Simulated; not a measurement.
One crystal and one scan (frozen-phonon scan) at two levels, r2SCAN (plane waves to 500 eV, PAW, scalar-relativistic) and PBE (plane waves to 420 eV, PAW, scalar-relativistic), each from its own relaxed cell and on its own mesh. The cell shown is that of r2SCAN.

Relaxed YN (rock salt):

```
CELL_PARAMETERS angstrom
      0.00000     4.89567     4.89567
      2.44784     0.00000     2.44784
      2.44784     2.44784     0.00000
ATOMIC_POSITIONS crystal
  N  0.00000 0.00000 0.00000
  N  0.50000 0.00000 0.00000
  Y  0.25000 0.50000 0.50000
  Y  0.75000 0.50000 0.50000
```

The atoms are displaced by Q × the pattern below (from a DFPT mode at L = (0.5, 0.0, 0.0), largest move 1; Q in Å), at fixed cell. It is one choice among 2 degenerate patterns. (q is in reciprocal vectors of the primitive cell; the cell shown is doubled to hold the pattern.)

| atom | x | y | z |
|---|---|---|---|
| Y3 | -0.285 | 0.520 | -0.805 |
| Y4 | 0.285 | -0.520 | 0.805 |

Atoms not listed stay in place.

YN is run without spin polarisation. YN was relaxed with its symmetry unable to fall. Percentages come from the unrounded values. Both scans cover Q from -0.100 to 0.100 Å.

Results of r2SCAN:

Lattice constant a (Å): 4.896
Energy at Q = 0.100 Å (meV/cell): 61.6
Harmonic wavenumber from the curvature (finite differences) (cm⁻¹ (negative: imaginary)): 137
Space group of the distorted cell: P-1 (No. 2), lowered from Fm-3m
Symmetry of the curve: even: the same for both signs
Shape of the curve: a single well with its minimum at or next to zero displacement

**Question.** Estimate the PBE values.

**Answer.** 
| quantity | PBE | r2SCAN − PBE |
|---|---|---|
| Lattice constant a (Å) | 4.906 | -0.010 (-0.2 %) |
| Energy at Q = 0.100 Å (meV/cell) | 58.0 | +3.6 (+6.4 %) |
| Harmonic wavenumber from the curvature (finite differences) (cm⁻¹ (negative: imaginary)) | 133 | +4 (+3 %) |

r2SCAN gives the higher value for: energy at Q = 0.100 Å; harmonic wavenumber from the curvature. r2SCAN gives the lower value for: lattice constant a. Both give the same space group of the distorted cell: P-1 (No. 2), lowered from Fm-3m. Neither level is exact: the differences show how much the result hangs on the functional.

(For displaced atoms, the force is minus the slope of the energy, and its curvature is a force constant, which sets phonon frequencies.)
